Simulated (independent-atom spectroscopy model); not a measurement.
Model calculation of the angle-resolved photoelectron peak ratio of a uniform film on a substrate, with effective attenuation lengths from TPP-2M inelastic mean free paths (nominal band gaps) corrected for elastic scattering by the single-scattering albedo, Dirac-Hartree-Slater cross sections, magic-angle geometry in the dipole approximation. Angles are from the surface normal. Film MoSe₂ (6.76 g/cm³) on Si (2.33 g/cm³), photon energy 1486.7 eV, peaks Mo 3p3/2 (film) and Si 2s (substrate).

Attenuation lengths: 1.65 nm for the film peak in the film, 1.96 nm for the substrate peak in the film and 2.75 nm in the substrate.

Question: The model is R = R∞·[1 − exp(−d/(L_f cos θ))]/exp(−d/(L_s cos θ)), with L_f and L_s the lengths of the film and substrate peaks in the film, and R∞ = 1.209 the ratio of the two bulk signals. How thick is the film?

| emission angle (°) | film/substrate ratio |
| --- | --- |
| 0 | 1.55 |
| 10 | 1.58 |
| 20 | 1.69 |
| 30 | 1.90 |
| 40 | 2.28 |
| 45 | 2.58 |
| 50 | 3.01 |
| 55 | 3.65 |

Answer: d = 1.5 nm. At normal emission 1 − exp(−d/L_f) = 0.597 and exp(−d/L_s) = 0.465, which gives R ≈ 1.55.
